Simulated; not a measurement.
An input:

Input:
```yaml
crystal:
  lattice:
    - [-1.5796858977, 1.5796858977, 1.5796858977]
    - [1.5796858977, -1.5796858977, 1.5796858977]
    - [1.5796858977, 1.5796858977, -1.5796858977]
  atoms:
    - { symbol: W, position: [0.0, 0.0, 0.0] }
kpoints:
  mp_grid: { grid: [18, 18, 18] }
  band_path:
    path:
      - [[0.0, 0.0, 0.0], [0.5, -0.5, 0.5], [0.0, 0.0, 0.5], [0.0, 0.0, 0.0], [0.25, 0.25, 0.25], [0.5, -0.5, 0.5]]  # Γ-H-N-Γ-P-H
      - [[0.25, 0.25, 0.25], [0.0, 0.0, 0.5]]  # P-N
    npoints: 18
basis: { xc_grid: 2 }
hamiltonian:
  xc: pbe
  dispersion: d3bj
  pseudopotentials: { kind: paw }
scf:
  n_extra_bands: 8
  convergence: { dr2_threshold: 0.0000000001 }
  occupations: { method: gaussian, width: 0.1 }
checkpoint: { write: metal.run }
output:
  forces: true
  stress: true
  eigenvalues: true
  cutoff_correction: 700 eV
  dos:
    e_range: [-15.0, 12.0]
    de: 0.05
    nscf_kmesh: { grid: [28, 28, 28] }
    projected: { site_lists: { cell: [W] } }
```

How many symmetry operations and irreducible k-points will the run report?

48 operations, 195 of 5832 k-points.

With a cutoff of 420 eV, how many plane waves at Γ?

321.

It took roughly 10 core-seconds on shared server cores.

Space group Im-3m (bcc (W type)). Symmetry was held in the PBE+D3(BJ) relaxation. The run is not spin-polarised. The pairwise dispersion correction was not fitted to metals. Spin–orbit coupling is left out wherever it is not named.

Potentials: the later of the program's two PAW sets.

The program is a plane-wave DFT code.
